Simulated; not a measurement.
Relaxed EuO (rock salt):

```xyz
2
Lattice="0.0000 2.5308 2.5308 2.5308 0.0000 2.5308 2.5308 2.5308 0.0000" Properties=species:S:1:pos:R:3 pbc="T T T"
O      0.0000     0.0000     0.0000
Eu     2.5308     2.5308     2.5308
```

Level of theory: PBE (plane waves to 420 eV, PAW, scalar-relativistic). k mesh 13×13×13 (Γ-centred), Fermi-Dirac smearing 0.05 eV. With partly filled bands, energies and forces of such displacements shift with the k mesh and the smearing. EuO is run spin-polarised and with no Hubbard U. EuO was relaxed with its symmetry unable to fall. Relaxed EuO ends ferromagnetic. Other magnetic orders were not checked, so this need not be the ground state. The f-shell state is unchecked: a lower one may exist.

One atom of the cell was then moved (with its periodic images), all else fixed, and the forces (eV/Å) came out as:

```
atom      Fx      Fy     Fz
----  ------  ------  -----
O1     0.571   0.571  0.000
Eu2   -0.571  -0.571  0.000
```

With two atoms only their relative shift counts; take Eu2 as fixed.

Q: Which atom was moved, and by which vector (Å)?

A: O1, by (-0.20, -0.20, 0.00), 0.28 Å in all.

(A displaced cell: forces are minus the slopes of the energy, force constants its curvatures, and phonons follow from these.)
